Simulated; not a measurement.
Input file for the program:

Input:
```yaml
crystal:
  lattice:
    - [1.7788133266, 0.0, 0.0]
    - [0.0, 1.7788133266, 0.0]
    - [0.0, 0.0, 1.7788133266]
  atoms:
    - { symbol: C, position: [0.0, 0.0, 0.0] }
kpoints:
  mp_grid: { grid: [23, 23, 23] }
hamiltonian:
  xc: r2scan
  dispersion: d4
  pseudopotentials: { paw: { folder: ./paw }, kind: paw }
scf:
  occupations: { method: gaussian, width: 0.05 }
relax:
  f_tol: 0.002
  max_steps: 60
  cell: { stress_tol: 0.03 }
output: { eigenvalues: true }
```

Output (shortened):

```
Pseudopotential: C, paw, valence charge 4
Functional definition: r2SCAN
Crystal: 1 atoms, lattice volume = 5.628 Å³
Basis set: ecut = 500 eV, 147 PW (Γ), exchange–correlation on 60×60×60 points (64 copies of the dense FFT grid, shifted against one another)
Bands: 6, of which v1, the nominal top of the filled ones, is band 2 counted from 1 (1 counted from 0)
Symmetry: 48 space group operations
Space group: Pm-3m (ITA 221), of the structure as read, at distance tolerance 1.8e-5 Å
k-points: 364 of 12167
iter 1 solved again at ethr=1.84e-3 eV; its pass at ethr=3.10e-3 eV (dr2=7.37e-2 eV) is discarded
SCF iter   1: F=—  HF=-248.711019 eV  |F-HF|=—  |Δ(HF+E_count)|=         —  Δρ=5.20e-2  dr2=7.32e-2  dr2_τ=7.18e-2  ethr=1.84e-3  ⟨swp⟩=1.0  Hψ=22705  notcnv=0
preconditioner: auto → none
SCF iter   2: F=—  HF=-248.830087 eV  |F-HF|=—  |Δ(HF+E_count)|=   1.19e-1  Δρ=2.86e-2  dr2=2.10e-2  dr2_τ=6.13e-4  ethr=1.83e-3  ⟨swp⟩=3.0  Hψ=4365  notcnv=0
SCF iter   3: F=—  HF=-248.843028 eV  |F-HF|=—  |Δ(HF+E_count)|=   1.29e-2  Δρ=1.40e-3  dr2=6.09e-5  dr2_τ=3.38e-6  ethr=5.25e-4  ⟨swp⟩=3.0  Hψ=4365  notcnv=0
SCF iter   4: F=—  HF=-248.843021 eV  |F-HF|=—  |Δ(HF+E_count)|=   7.05e-6  Δρ=2.65e-4  dr2=8.19e-7  dr2_τ=9.00e-8  ethr=1.52e-6  ⟨swp⟩=2.0  Hψ=2902  notcnv=0
SCF iter   5: F=-248.843023 eV  HF=-248.843023 eV  |F-HF|=1.77e-9  |Δ(HF+E_count)|=   1.49e-6  Δρ=2.89e-5  dr2=1.64e-8  dr2_τ=1.37e-9  ethr=2.50e-9  ⟨swp⟩=5.3  Hψ=11516  notcnv=0
SCF 1 converged in 5 iterations: F = -248.843023 eV  dr2 = 1.64e-8
relax step   1: F+E_penalty+E_count = -248.84302287 eV  Δ(F+E_penalty+E_count) = +0.000e0 eV  max|allowed force component| = 0.000e0 eV/Å  Δτ_max = 0.0000 Å  P = -3.097 GPa  Ω = 5.628 Å³  (5 SCF iters, dr2 threshold 1.00e-7 eV, accepted)
Crystal: 1 atoms, lattice volume = 5.603 Å³
iter 1 solved again at ethr=2.77e-7 eV; its pass at ethr=3.10e-3 eV (dr2=1.11e-5 eV) is discarded
SCF iter   1: F=—  HF=-248.843346 eV  |F-HF|=—  |Δ(HF+E_count)|=         —  Δρ=5.25e-4  dr2=1.08e-5  dr2_τ=4.58e-5  ethr=2.77e-7  ⟨swp⟩=1.1  Hψ=20099  notcnv=0
preconditioner: auto → none
SCF iter   2: F=—  HF=-248.843403 eV  |F-HF|=—  |Δ(HF+E_count)|=   5.68e-5  Δρ=2.93e-4  dr2=3.25e-6  dr2_τ=9.76e-8  ethr=2.69e-7  ⟨swp⟩=2.0  Hψ=2902  notcnv=0
SCF iter   3: F=—  HF=-248.843403 eV  |F-HF|=—  |Δ(HF+E_count)|=   2.89e-7  Δρ=5.23e-5  dr2=1.05e-7  dr2_τ=6.33e-9  ethr=8.12e-8  ⟨swp⟩=2.1  Hψ=2896  notcnv=0
SCF iter   4: F=-248.843403 eV  HF=-248.843403 eV  |F-HF|=3.54e-10  |Δ(HF+E_count)|=   1.00e-8  Δρ=4.58e-6  dr2=6.44e-10  dr2_τ=4.03e-11  ethr=2.50e-9  ⟨swp⟩=4.4  Hψ=10547  notcnv=0
SCF 2 converged in 4 iterations: F = -248.843403 eV  dr2 = 6.44e-10
relax step   2: F+E_penalty+E_count = -248.84340304 eV  Δ(F+E_penalty+E_count) = -3.802e-4 eV  max|allowed force component| = 0.000e0 eV/Å  Δτ_max = 0.0000 Å  P = -1.610 GPa  Ω = 5.603 Å³  energy of the carried Pulay correction = +5.489e-6 eV  (4 SCF iters, …
Crystal: 1 atoms, lattice volume = 5.576 Å³
iter 1 solved again at ethr=3.37e-7 eV; its pass at ethr=3.10e-3 eV (dr2=1.35e-5 eV) is discarded
SCF iter   1: F=—  HF=-248.843480 eV  |F-HF|=—  |Δ(HF+E_count)|=         —  Δρ=5.79e-4  dr2=1.31e-5  dr2_τ=5.41e-5  ethr=3.37e-7  ⟨swp⟩=1.1  Hψ=20103  notcnv=0
preconditioner: auto → none
SCF iter   2: F=—  HF=-248.843546 eV  |F-HF|=—  |Δ(HF+E_count)|=   6.60e-5  Δρ=3.22e-4  dr2=3.91e-6  dr2_τ=1.20e-7  ethr=3.27e-7  ⟨swp⟩=2.0  Hψ=2902  notcnv=0
SCF iter   3: F=—  HF=-248.843546 eV  |F-HF|=—  |Δ(HF+E_count)|=   2.99e-7  Δρ=5.60e-5  dr2=1.19e-7  dr2_τ=7.42e-9  ethr=9.78e-8  ⟨swp⟩=2.1  Hψ=2897  notcnv=0
SCF iter   4: F=-248.843546 eV  HF=-248.843546 eV  |F-HF|=4.22e-10  |Δ(HF+E_count)|=   1.13e-8  Δρ=4.81e-6  dr2=6.87e-10  dr2_τ=4.71e-11  ethr=2.50e-9  ⟨swp⟩=4.5  Hψ=10703  notcnv=0
SCF 3 converged in 4 iterations: F = -248.843546 eV  dr2 = 6.87e-10
relax step   3: F+E_penalty+E_count = -248.84354607 eV  Δ(F+E_penalty+E_count) = -1.430e-4 eV  max|allowed force component| = 0.000e0 eV/Å  Δτ_max = 0.0000 Å  P = +0.007 GPa  Ω = 5.576 Å³  energy of the carried Pulay correction = +1.140e-5 eV  (4 SCF iters, …
Crystal: 1 atoms, lattice volume = 5.576 Å³
iter 1 solved again at ethr=3.23e-8 eV; its pass at ethr=3.10e-3 eV (dr2=1.29e-6 eV) is discarded
SCF iter   1: F=—  HF=-248.843534 eV  |F-HF|=—  |Δ(HF+E_count)|=         —  Δρ=1.35e-5  dr2=1.54e-9  dr2_τ=2.68e-9  ethr=3.23e-8  ⟨swp⟩=2.3  Hψ=23589  notcnv=0
preconditioner: auto → none
SCF iter   2: F=—  HF=-248.843534 eV  |F-HF|=—  |Δ(HF+E_count)|=   6.34e-8  Δρ=6.77e-6  dr2=3.48e-10  dr2_τ=1.40e-10  ethr=3.84e-11  ⟨swp⟩=2.3  Hψ=2846  notcnv=0
SCF iter   3: F=—  HF=-248.843534 eV  |F-HF|=—  |Δ(HF+E_count)|=   2.38e-9  Δρ=5.82e-7  dr2=6.80e-12  dr2_τ=2.16e-12  ethr=8.70e-12  ⟨swp⟩=2.0  Hψ=2902  notcnv=0
SCF iter   4: F=-248.843534 eV  HF=-248.843534 eV  |F-HF|=1.71e-13  |Δ(HF+E_count)|=  8.78e-12  Δρ=1.62e-7  dr2=6.97e-13  dr2_τ=1.09e-13  ethr=1.00e-12  ⟨swp⟩=4.3  Hψ=5596  notcnv=0
SCF 4 converged in 4 iterations: F = -248.843534 eV  dr2 = 6.97e-13
relax step   4: F+E_penalty+E_count = -248.84353409 eV  Δ(F+E_penalty+E_count) = +1.197e-5 eV  max|allowed force component| = 0.000e0 eV/Å  Δτ_max = 0.0000 Å  P = +0.009 GPa  Ω = 5.576 Å³  stress off target by 8.52e-3 GPa  SCF on the basis re-selected at this …
basis re-selected at this cell: Δ(F+E_penalty+E_count) = +1.197e-5 eV, ΔP = +0.002 GPa vs the last step
SCF converged after 4 iterations
Stability not checked: this state was not tested for a lower state beside it, because too few of the mixer's solves of this state at the end of the SCF gave a …
Free energy (F): -248.843534 eV
Harris-Foulkes:  -248.843534 eV  (|F-HF|=1.71e-13)
Internal energy: -248.843196 eV  (E = F + TS)
E sigma→0 (E₀):  -248.843365 eV
Entropy (-TS):   -0.000338 eV (-0.338 meV/atom)
Fermi energy:    14.476587 eV
--- Per-component energies (eV) ---
  E_band       = 21.373610
  E_kinetic    = 84.578586
  E_local      = -31.764167  (includes V_loc(G=0)·N_el)
  E_nonlocal   = 23.615331
  E_hartree    = 5.728280
  E_xc         = -45.806558
  E_vxc        = -63.153762  (∫ρ·V_xc dr)
  E_paw        = -100.756511  (= ΣΔE_a)
  E_vpaw       = -6.783186  (= ΣTr[D̂ρ^β])
  E_aug_tail   = 0.000002  (compensation charges beyond the density's cutoff)
  E_vtau       = 3.424242  (kinetic-family band-sum trace: ∫τ·v_τ [+ j·A + Jᵃ·Aᵃ] dr)
  E_ewald      = -184.323748
  E_disp       = -0.089637  (pairwise vdW)
  E_core_change = -0.024774  (= ΣΔE_core)
  E_smearing   = -0.000338  (= −TS)
  E_closure    = 0.000000  (closes the sum)
  Σ components = -248.843534   (vs F -248.843534, Δ=0.00e0)
  [band-id]    e_kinetic+e_local+e_nonlocal+2·e_hartree+e_vxc+e_vpaw+e_augmentation_tail+e_vtau = 21.373606   (vs E_band 21.373610, Δ=-3.52e-6)
--- Forces (eV/Å), atoms counted from 1 ---
  atom   1  C      0.00000000     0.00000000     0.00000000
  max |Σ_I F_I| component: 0.0 eV/Å
--- Stress (GPa, compression-positive) ---
        0.008522       0.000000       0.000000
        0.000000       0.008522       0.000000
        0.000000       0.000000       0.008522
  P = ⅓ Tr σ = 0.0085 GPa (0.085 kbar)
--- Band table (eV; the first three rows and the last of 364) ---
  k-point 0: bands = ["-8.8109", "24.5353", "24.5353", "24.5353", "41.0131", "41.0131"]
  k-point 1: bands = ["-8.7329", "23.9251", "24.5889", "24.5889", "41.0990", "41.6728"]
  k-point 2: bands = ["-8.4990", "22.3403", "24.7477", "24.7477", "41.3559", "43.3690"]
  k-point 363: bands = ["13.2301", "13.5093", "13.5093", "23.3683", "32.6292", "32.9496"]
--- Relaxed structure (3 steps of the walk, 3 accepted, 1 SCFs on fresh bases) ---
  F+E_penalty+E_count = -248.84353409 eV   max|allowed force component| = 0.000e0 eV/Å   (the final SCF, on the basis selected at the relaxed cell)
  cell:  # Å, volume = 5.5757 Å³
    - [1.7732312108555788, 0.0, 0.0]
    - [0.0, 1.7732312108555788, 0.0]
    - [0.0, 0.0, 1.7732312108555788]
  atoms:
    - { symbol: C, position: [0.0, 0.0, 0.0] }
```

Cost: roughly 14 core-seconds on shared cores.

The start of the workflow was typed in or built on a structure type; neither database checked (COD, Materials Project) lists it. It is not the phase usual at ambient conditions (space group No. 194, 227). The cell was relaxed with r²SCAN+D4 under the symmetry of its start; its stability against distortions is not shown here.

Potentials: the earlier of the program's two PAW sets. The files were generated under PBE; for other functionals the program regenerates the frozen cores, and for LDA and PBEsol the local potential too.

The program is a plane-wave DFT code.
